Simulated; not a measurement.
A run. Input:

Input:
```yaml
crystal:
  lattice:
    - [0.0, 3.2789107109, 3.2789107109]
    - [3.2789107109, 0.0, 3.2789107109]
    - [3.2789107109, 3.2789107109, 0.0]
  atoms:
    - { symbol: Te, position: [0.75, 0.75, 0.75] }
    - { symbol: Cd, position: [0.0, 0.0, 0.0] }
kpoints:
  mp_grid: { grid: [7, 7, 7] }
  band_path:
    path:
      - [[0.0, 0.0, 0.0], [0.5, 0.0, 0.5], [0.625, 0.25, 0.625]]  # Γ-X-U
      - [[0.375, 0.375, 0.75], [0.0, 0.0, 0.0], [0.5, 0.5, 0.5], [0.5, 0.25, 0.75], [0.5, 0.0, 0.5]]  # K-Γ-L-W-X
      - [VBM, CBM]
    npoints: 18
hamiltonian:
  xc: r2scan
  pseudopotentials: { kind: paw }
scf:
  n_extra_bands: 8
  convergence: { dr2_threshold: 0.0000000001 }
  occupations: { method: fixed }
checkpoint: { write: static.run }
output:
  forces: true
  stress: true
  eigenvalues: true
  cutoff_correction: 700 eV
  dos:
    e_range: [-15.0, 12.0]
    de: 0.05
    nscf_kmesh: { grid: [11, 11, 11] }
    projected: { site_lists: { cell: [Cd, Te] } }
```

Output (shortened):

```
Pseudopotential: Te, paw, valence charge 16
Pseudopotential: Cd, paw, valence charge 20
Functional definition: r2SCAN
Crystal: 2 atoms, lattice volume = 70.505 Å³
Basis set: ecut = 500 eV, 1807 PW (Γ), exchange–correlation on 144×144×144 points (64 copies of the dense FFT grid, shifted against one another)
Bands: 26, of which v1, the nominal top of the filled ones, is band 18 counted from 1 (17 counted from 0)
Symmetry: 24 space group operations
Space group: F-43m (ITA 216), of the structure as read, at distance tolerance 4.1e-5 Å
k-points: 20 of 343 (time reversal used)
SCF iter   1: F=—  HF=-15264.132959 eV  |F-HF|=—  |Δ(HF+E_count)|=         —  Δρ=4.38e-3  dr2=8.39e-3  dr2_τ=1.07e-2  ethr=1.77e-3  ⟨swp⟩=4.6  Hψ=1941  notcnv=0  defer=114
preconditioner: auto → none
SCF iter   2: F=—  HF=-15264.138494 eV  |F-HF|=—  |Δ(HF+E_count)|=   5.54e-3  Δρ=2.20e-3  dr2=1.49e-3  dr2_τ=3.21e-4  ethr=2.33e-5  ⟨swp⟩=3.2  Hψ=981  notcnv=0  defer=116
SCF iter   3: F=—  HF=-15264.139134 eV  |F-HF|=—  |Δ(HF+E_count)|=   6.41e-4  Δρ=9.96e-4  dr2=3.34e-4  dr2_τ=4.36e-5  ethr=4.13e-6  ⟨swp⟩=2.0  Hψ=665  notcnv=0  defer=116
SCF iter   4: F=—  HF=-15264.139312 eV  |F-HF|=—  |Δ(HF+E_count)|=   1.78e-4  Δρ=9.18e-5  dr2=4.72e-6  dr2_τ=2.80e-7  ethr=9.27e-7  ⟨swp⟩=2.0  Hψ=865  notcnv=0  defer=116
SCF iter   5: F=—  HF=-15264.139314 eV  |F-HF|=—  |Δ(HF+E_count)|=   1.21e-6  Δρ=2.89e-5  dr2=2.61e-7  dr2_τ=2.42e-8  ethr=1.31e-8  ⟨swp⟩=2.2  Hψ=784  notcnv=0  defer=61
SCF iter   6: F=—  HF=-15264.139306 eV  |F-HF|=—  |Δ(HF+E_count)|=   7.87e-6  Δρ=6.22e-6  dr2=9.28e-9  dr2_τ=8.18e-10  ethr=7.24e-10  ⟨swp⟩=2.6  Hψ=813  notcnv=0  defer=60
SCF iter   7: F=-15264.139306 eV  HF=-15264.139306 eV  |F-HF|=4.00e-11  |Δ(HF+E_count)|=   9.59e-9  Δρ=5.73e-7  dr2=9.71e-11  dr2_τ=1.67e-11  ethr=1.00e-12  ⟨swp⟩=10.2  Hψ=3549  notcnv=0
SCF 1 converged in 7 iterations: F = -15264.139306 eV  dr2 = 9.71e-11
NSCF: frozen V_eff on 16 k-points
NSCF: frozen V_eff on 16 k-points
NSCF: frozen V_eff on 7 k-points
NSCF: frozen V_eff on 2 k-points
NSCF: frozen V_eff on 2 k-points
NSCF: frozen V_eff on 2 k-points
NSCF: frozen V_eff on 2 k-points
NSCF: frozen V_eff on 2 k-points
NSCF: frozen V_eff on 2 k-points
NSCF: frozen V_eff on 129 k-points
NSCF: frozen V_eff on 56 k-points
SCF converged after 7 iterations
Free energy (F): -15264.139306 eV
Harris-Foulkes:  -15264.139306 eV  (|F-HF|=4.00e-11)
Internal energy: -15264.139306 eV  (E = F + TS)
E sigma→0 (E₀):  -15264.139306 eV
Estimated correction to a cutoff of 700 eV: -0.003319 eV
Fermi energy:    6.716927 eV
--- Per-component energies (eV) ---
  E_band       = -841.714501
  E_kinetic    = 685.245776
  E_local      = -5498.469499  (includes V_loc(G=0)·N_el)
  E_nonlocal   = -275.673359
  E_hartree    = 2766.864908
  E_xc         = -283.210603
  E_vxc        = -357.265291  (∫ρ·V_xc dr)
  E_paw        = -8793.016139  (= ΣΔE_a)
  E_vpaw       = -953.503792  (= ΣTr[D̂ρ^β])
  E_aug_tail   = -0.000032  (compensation charges beyond the density's cutoff)
  E_vtau       = 24.222575  (kinetic-family band-sum trace: ∫τ·v_τ [+ j·A + Jᵃ·Aᵃ] dr)
  E_ewald      = -3865.600441
  E_core_change = -0.279915  (= ΣΔE_core)
  E_smearing   =  0.000000  (= −TS)
  E_closure    = 0.000000  (closes the sum)
  Σ components = -15264.139306   (vs F -15264.139306, Δ=0.00e0)
  [band-id]    e_kinetic+e_local+e_nonlocal+2·e_hartree+e_vxc+e_vpaw+e_augmentation_tail+e_vtau = -841.713807   (vs E_band -841.714501, Δ=6.94e-4)
--- Forces (eV/Å), atoms counted from 1 ---
  atom   1  Te     0.00000000     0.00000000     0.00000000
  atom   2  Cd     0.00000000     0.00000000     0.00000000
  max |Σ_I F_I| component: 1.32e-16 eV/Å
--- Stress (GPa, compression-positive) ---
       -0.000258       0.000000       0.000000
        0.000000      -0.000258       0.000000
        0.000000       0.000000      -0.000258
  P = ⅓ Tr σ = -0.0003 GPa (-0.003 kbar)
--- Band table (eV; the first three rows and the last of 20) ---
  k-point 0: bands = ["-98.1450", "-58.2972", "-58.2972", "-58.2972", "-29.9731", "-29.9731", "-29.9731", "-29.9630", "-29.9630", "-4.5983", "-1.7614", "-1.7614", "-1.7614", "-1.5089", "-1.5089", "6.7169", "6.7169", "6.7169", "7.8818", "11.7936", "11.7936", …
  k-point 1: bands = ["-98.1450", "-58.2972", "-58.2972", "-58.2972", "-29.9731", "-29.9730", "-29.9730", "-29.9630", "-29.9630", "-4.5271", "-1.7480", "-1.7480", "-1.6979", "-1.5097", "-1.5097", "5.3798", "6.5542", "6.5542", "8.7993", "11.7584", "12.0522", …
  k-point 2: bands = ["-98.1450", "-58.2972", "-58.2972", "-58.2972", "-29.9731", "-29.9729", "-29.9729", "-29.9630", "-29.9630", "-4.3679", "-1.7206", "-1.7206", "-1.5080", "-1.5080", "-1.4907", "3.7227", "6.2353", "6.2353", "9.0693", "12.3697", "12.3697", …
  k-point 19: bands = ["-98.1450", "-58.2972", "-58.2972", "-58.2972", "-29.9731", "-29.9729", "-29.9725", "-29.9630", "-29.9627", "-4.1232", "-1.6497", "-1.6378", "-1.5370", "-1.5048", "-0.9669", "2.6958", "4.3067", "4.9854", "10.7275", "11.8118", "13.0683", …
```

Cost: very roughly 50 core-seconds on shared cores.

Symmetry was held in the r²SCAN relaxation; of distortions, only those at the zone centre were tested. Spin–orbit coupling is left out wherever it is not named.

Potentials: the later of the program's two PAW sets.

The program is a plane-wave DFT code.
